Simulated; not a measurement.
A run. Input:

Input:
```yaml
crystal:
  lattice:
    - [3.3077530683, 0.0, 0.0]
    - [-1.6538765341, 2.8645981866, 0.0]
    - [0.0, 0.0, 13.1681506916]
  atoms:
    - { symbol: Mo, position: [0.3333333333, 0.6666666667, 0.25] }
    - { symbol: Mo, position: [0.6666666667, 0.3333333333, 0.75] }
    - { symbol: Se, position: [0.3333333333, 0.6666666667, 0.624294742] }
    - { symbol: Se, position: [0.6666666667, 0.3333333333, 0.124294742] }
    - { symbol: Se, position: [0.6666666667, 0.3333333333, 0.375705258] }
    - { symbol: Se, position: [0.3333333333, 0.6666666667, 0.875705258] }
kpoints:
  mp_grid: { grid: [10, 10, 2] }
hamiltonian:
  xc: r2scan
  dispersion: d4
  pseudopotentials: { kind: paw }
scf:
  occupations: { method: fixed }
phonons:
  method: dfpt
  response_accuracy: low
  eigenvectors: true
  rigid_motions: translations
  dielectric: true
  raman: true
```

Output (shortened):

```
Pseudopotential: Mo, paw, valence charge 14
Pseudopotential: Se, paw, valence charge 16
Functional definition: r2SCAN
Crystal: 6 atoms, lattice volume = 124.773 Å³
Basis set: ecut = 500 eV, 3121 PW (Γ), exchange–correlation on 125×125×500 points (125 copies of the dense FFT grid, shifted against one another)
Bands: 56, of which v1, the nominal top of the filled ones, is band 46 counted from 1 (45 counted from 0)
Symmetry: 24 space group operations
k-points: 62 of 200 (irreducible under 2 space group operations, time reversal used)
SCF iter   1: F=—  HF=-31853.107093 eV  |F-HF|=—  |Δ(HF+E_count)|=         —  Δρ=1.27e-2  dr2=4.42e-1  dr2_τ=6.80e-2  ethr=1.77e-3  ⟨swp⟩=4.9  Hψ=10622  notcnv=0  defer=429
preconditioner: auto → Resta (q_TF=auto, 2.593 Å⁻¹)
SCF iter   2: F=—  HF=-31853.136802 eV  |F-HF|=—  |Δ(HF+E_count)|=   2.97e-2  Δρ=5.63e-3  dr2=5.19e-2  dr2_τ=2.34e-2  ethr=4.81e-4  ⟨swp⟩=2.2  Hψ=5030  notcnv=0  defer=453
SCF iter   3: F=—  HF=-31853.135846 eV  |F-HF|=—  |Δ(HF+E_count)|=   9.56e-4  Δρ=2.96e-3  dr2=4.23e-3  dr2_τ=2.89e-4  ethr=5.64e-5  ⟨swp⟩=2.0  Hψ=4223  notcnv=0  defer=492
SCF iter   4: F=—  HF=-31853.140660 eV  |F-HF|=—  |Δ(HF+E_count)|=   4.81e-3  Δρ=3.21e-4  dr2=1.98e-4  dr2_τ=2.20e-5  ethr=4.59e-6  ⟨swp⟩=2.8  Hψ=5057  notcnv=0  defer=494
SCF iter   5: F=—  HF=-31853.140599 eV  |F-HF|=—  |Δ(HF+E_count)|=   6.07e-5  Δρ=1.03e-4  dr2=1.44e-5  dr2_τ=5.12e-7  ethr=2.15e-7  ⟨swp⟩=2.0  Hψ=6076  notcnv=0  defer=493
SCF iter   6: F=—  HF=-31853.140601 eV  |F-HF|=—  |Δ(HF+E_count)|=   2.52e-6  Δρ=3.70e-5  dr2=2.72e-6  dr2_τ=1.64e-7  ethr=1.56e-8  ⟨swp⟩=3.0  Hψ=6200  notcnv=0  defer=153
SCF iter   7: F=—  HF=-31853.140595 eV  |F-HF|=—  |Δ(HF+E_count)|=   6.34e-6  Δρ=9.10e-6  dr2=1.53e-7  dr2_τ=4.59e-9  ethr=2.95e-9  ⟨swp⟩=2.0  Hψ=4540  notcnv=0  defer=127
SCF iter   8: F=—  HF=-31853.140595 eV  |F-HF|=—  |Δ(HF+E_count)|=   9.63e-8  Δρ=1.89e-6  dr2=4.42e-9  dr2_τ=1.75e-10  ethr=1.67e-10  ⟨swp⟩=2.0  Hψ=4464  notcnv=0  defer=127
SCF iter  10: F=-31853.140595 eV  HF=-31853.140595 eV  |F-HF|=3.64e-12  |Δ(HF+E_count)|=  2.04e-10  Δρ=6.69e-8  dr2=4.40e-12  dr2_τ=2.45e-13  ethr=1.00e-12  ⟨swp⟩=13.8  Hψ=19934  notcnv=0
SCF 1 converged in 10 iterations: F = -31853.140595 eV  dr2 = 4.40e-12
NSCF: frozen V_eff on 2 k-points
DFPT response loops at Γ: preconditioner auto → Resta (q_TF=auto, 2.593 Å⁻¹)  ε∞=7.5 (no band partly filled) …
── the response to a field inside a basis, on 12×12×4 k-points: an SCF that follows is theirs, and a resumed run solves both again ──
Crystal: 6 atoms, lattice volume = 124.773 Å³
Bands: 47, of which v1, the nominal top of the filled ones, is band 46 counted from 1 (45 counted from 0)
k-points: 84
SCF iter   1: F=—  HF=-31852.805310 eV  |F-HF|=—  |Δ(HF+E_count)|=         —  Δρ=4.56e-4  dr2=9.02e-5  dr2_τ=3.09e-5  ethr=1.00e-1
preconditioner: auto → Resta (q_TF=auto, 2.593 Å⁻¹)
SCF iter   2: F=—  HF=-31852.805463 eV  |F-HF|=—  |Δ(HF+E_count)|=   1.52e-4  Δρ=2.67e-4  dr2=3.27e-5  dr2_τ=4.77e-6  ethr=9.80e-8
SCF iter   3: F=—  HF=-31852.805538 eV  |F-HF|=—  |Δ(HF+E_count)|=   7.58e-5  Δρ=3.53e-5  dr2=2.22e-6  dr2_τ=8.63e-8  ethr=3.56e-8
SCF iter   4: F=—  HF=-31852.805539 eV  |F-HF|=—  |Δ(HF+E_count)|=   7.64e-7  Δρ=2.04e-5  dr2=6.73e-7  dr2_τ=8.36e-8  ethr=2.41e-9
SCF iter   5: F=—  HF=-31852.805539 eV  |F-HF|=—  |Δ(HF+E_count)|=   1.56e-7  Δρ=7.59e-6  dr2=1.50e-7  dr2_τ=1.11e-8  ethr=7.31e-10
SCF iter   6: F=—  HF=-31852.805539 eV  |F-HF|=—  |Δ(HF+E_count)|=   3.93e-8  Δρ=2.76e-6  dr2=2.39e-8  dr2_τ=2.80e-10  ethr=1.63e-10
SCF iter   7: F=—  HF=-31852.805539 eV  |F-HF|=—  |Δ(HF+E_count)|=   1.97e-8  Δρ=6.24e-7  dr2=1.77e-9  dr2_τ=2.22e-11  ethr=2.60e-11
SCF iter   8: F=-31852.805539 eV  HF=-31852.805539 eV  |F-HF|=1.46e-11  |Δ(HF+E_count)|=   2.38e-9  Δρ=1.48e-7  dr2=5.12e-11  dr2_τ=8.07e-13  ethr=1.92e-12
SCF 1 converged in 8 iterations: F = -31852.805539 eV  dr2 = 5.12e-11
DFPT response loops at Γ: preconditioner auto → Resta (q_TF=auto, 2.593 Å⁻¹)  ε∞=7.2 (no band partly filled) …
DFPT response loops at Γ: mixed as the last ones told, above
SCF converged after 10 iterations
Free energy (F): -31853.140595 eV
Harris-Foulkes:  -31853.140595 eV  (|F-HF|=3.64e-12)
Internal energy: -31853.140595 eV  (E = F + TS)
E sigma→0 (E₀):  -31853.140595 eV
Fermi energy:    11.730597 eV
--- Per-component energies (eV) ---
  E_band       = -1755.891760
  E_kinetic    = 1357.878661
  E_local      = -12272.052137  (includes V_loc(G=0)·N_el)
  E_nonlocal   = -2094.989332
  E_hartree    = 5799.315368
  E_xc         = -751.919759
  E_vxc        = -937.468142  (∫ρ·V_xc dr)
  E_paw        = -14135.034971  (= ΣΔE_a)
  E_vpaw       = 537.619385  (= ΣTr[D̂ρ^β])
  E_aug_tail   = -0.000820  (compensation charges beyond the density's cutoff)
  E_vtau       = 54.489758  (kinetic-family band-sum trace: ∫τ·v_τ [+ j·A + Jᵃ·Aᵃ] dr)
  E_ewald      = -9747.877781
  E_disp       = -0.958336  (pairwise vdW)
  E_core_change = -7.501488  (= ΣΔE_core)
  E_smearing   =  0.000000  (= −TS)
  E_closure    =  0.000000  (closes the sum)
  Σ components = -31853.140595   (vs F -31853.140595, Δ=0.00e0)
  [band-id]    e_kinetic+e_local+e_nonlocal+2·e_hartree+e_vxc+e_vpaw+e_augmentation_tail+e_vtau = -1755.891891   (vs E_band -1755.891760, Δ=-1.31e-4)
--- Band table (eV; the first three rows and the last of 62) ---
  k-point 0: bands = ["-51.4434", "-51.4434", "-36.8779", "-36.8779", "-36.8779", "-36.8779", "-36.8774", "-36.8774", "-36.8774", "-36.8774", "-36.8396", "-36.8396", "-36.8394", "-36.8394", "-36.8384", "-36.8384", "-36.8382", "-36.8382", "-36.8237", …
  k-point 1: bands = ["-51.4434", "-51.4434", "-36.8779", "-36.8779", "-36.8779", "-36.8779", "-36.8774", "-36.8774", "-36.8774", "-36.8774", "-36.8396", "-36.8396", "-36.8396", "-36.8396", "-36.8383", "-36.8383", "-36.8383", "-36.8383", "-36.8236", …
  k-point 2: bands = ["-51.4410", "-51.4410", "-36.8778", "-36.8778", "-36.8775", "-36.8774", "-36.8774", "-36.8774", "-36.8770", "-36.8769", "-36.8397", "-36.8397", "-36.8395", "-36.8395", "-36.8387", "-36.8385", "-36.8385", "-36.8383", "-36.8235", …
  k-point 61: bands = ["-51.4188", "-51.4188", "-36.8770", "-36.8770", "-36.8760", "-36.8760", "-36.8739", "-36.8739", "-36.8739", "-36.8739", "-36.8410", "-36.8410", "-36.8404", "-36.8404", "-36.8392", "-36.8392", "-36.8391", "-36.8391", "-36.8215", …
--- Phonons (Γ-DFPT): 4 representative perturbations + reference, on 62 of 200 k-points (Σ response iterations 30) ---
  ASR residual: 1.636e-3 → 0.000e0 eV/Å²; symmetrization residual: 5.002e-4 eV/Å²
  pairwise dispersion correction: d4 (s6 = 1.0, s8 = 0.6018749, s9 = 1.0, a1 = 0.51559235, a2_bohr = 5.77342911), with the weights of each atom's references …
  ASR residual per site (eV/Å²): 1.64e-3 1.64e-3 4.29e-4 4.29e-4 4.29e-4 4.29e-4
  Γ frequencies (cm⁻¹): 0.00 0.00 0.00 23.32 23.32 40.56 168.16 168.16 169.56 169.56 243.71 247.59 286.71 286.71 286.83 286.83 352.89 355.19
  ε∞ (high-frequency dielectric tensor):
       15.873000     0.000000     0.000000
        0.000000    15.873000     0.000000
        0.000000     0.000000     6.553959
  ε⁰ (static dielectric tensor: ions relaxed, cell fixed):
       16.293162     0.000000     0.000000
        0.000000    16.293162     0.000000
        0.000000     0.000000     6.614307
  ε⁰ − ε∞ (ionic part):
        0.420162     0.000000     0.000000
        0.000000     0.420162     0.000000
        0.000000     0.000000     0.060348
  softest optical mode at Γ: 23.32 cm⁻¹; the repairs (sum rule, projections) moved no ω² at Γ by more than (5.97 cm⁻¹)²
  Born effective charges Z* (e; rows j = field, columns β = displacement):
    site 0:
        -1.61737    0.00000    0.00000
         0.00000   -1.61737    0.00000
         0.00000    0.00000   -0.75415
    site 1:
        -1.61737    0.00000    0.00000
         0.00000   -1.61737    0.00000
         0.00000    0.00000   -0.75415
    site 2:
         0.80868    0.00000    0.00000
         0.00000    0.80868    0.00000
         0.00000    0.00000    0.37707
    site 3:
         0.80868    0.00000    0.00000
         0.00000    0.80868    0.00000
         0.00000    0.00000    0.37707
    site 4:
         0.80868    0.00000    0.00000
         0.00000    0.80868    0.00000
         0.00000    0.00000    0.37707
    site 5:
         0.80868    0.00000    0.00000
         0.00000    0.80868    0.00000
         0.00000    0.00000    0.37707
  Z* charge neutrality: 3.158e-2 e pre-enforcement
  solved inside a basis spanned on kpoints, on 12×12×4 k-points transformed towards the longest dipole …
  Raman tensors (in the event stream and the table raman_tensors.tsv) …
  optical modes at Γ without the LO–TO term, one row a degenerate level:
      ω (cm⁻¹)  modes    IR ((D/Å)²/amu)  static Raman (Å⁴/amu)  depolarisation
         23.32      2             0.0000                 2.0343           0.750
         40.56      1             0.0000                 0.0000               —
        168.16      2             0.0000                 0.0000               —
        169.56      2             0.0000                 3.3245           0.750
        243.71      1             0.0000                 0.0000               —
        247.59      1             0.0000              1089.1370           0.038
        286.71      2             0.0000               418.1964           0.750
        286.83      2             4.0443                 0.0000               —
        352.89      1             0.4397                 0.0000               —
        355.19      1             0.0000                 0.0000               —
  optical modes at Γ + LO–TO along q̂ = [1.0000, 0.0000, 0.0000]:
      ω (cm⁻¹)  modes    IR ((D/Å)²/amu)  static Raman (Å⁴/amu)  depolarisation
         23.32      2             0.0000                 2.0343           0.750
         40.56      1             0.0000                 0.0000               —
        168.16      2             0.0000                 0.0000               —
        169.56      2             0.0000                 3.3245           0.750
        243.71      1             0.0000                 0.0000               —
        247.59      1             0.0000              1089.1370           0.038
        286.71      2             0.0000               418.1964           0.750
        286.83      1             2.0222                 0.0000               —
        290.60      1             2.0222                 0.0000               —
        352.89      1             0.4397                 0.0000               —
        355.19      1             0.0000                 0.0000               —
  optical modes at Γ + LO–TO along q̂ = [0.0000, 1.0000, 0.0000]:
      ω (cm⁻¹)  modes    IR ((D/Å)²/amu)  static Raman (Å⁴/amu)  depolarisation
         23.32      2             0.0000                 2.0343           0.750
         40.56      1             0.0000                 0.0000               —
        168.16      2             0.0000                 0.0000               —
        169.56      2             0.0000                 3.3245           0.750
        243.71      1             0.0000                 0.0000               —
        247.59      1             0.0000              1089.1370           0.038
        286.71      2             0.0000               418.1964           0.750
        286.83      1             2.0222                 0.0000               —
        290.60      1             2.0222                 0.0000               —
        352.89      1             0.4397                 0.0000               —
        355.19      1             0.0000                 0.0000               —
  optical modes at Γ + LO–TO along q̂ = [0.0000, 0.0000, 1.0000]:
      ω (cm⁻¹)  modes    IR ((D/Å)²/amu)  static Raman (Å⁴/amu)  depolarisation
         23.32      2             0.0000                 2.0343           0.750
         40.56      1             0.0000                 0.0000               —
        168.16      2             0.0000                 0.0000               —
        169.56      2             0.0000                 3.3245           0.750
        243.71      1             0.0000                 0.0000               —
        247.59      1             0.0000              1089.1370           0.038
        286.71      2             0.0000               418.1964           0.750
        286.83      2             4.0443                 0.0000               —
        354.51      1             0.4397                 0.0000               —
        355.19      1             0.0000                 0.0000               —
```

Cost: roughly 120 core-minutes on shared cores.

Space group P6_3/mmc. The r²SCAN+D4 relaxation kept the symmetry of its start; of distortions, only those at the zone centre were tested. The run is not spin-polarised. Spin–orbit coupling is left out wherever it is not named.

Potentials: the later of the program's two PAW sets.

The program is a plane-wave DFT code.
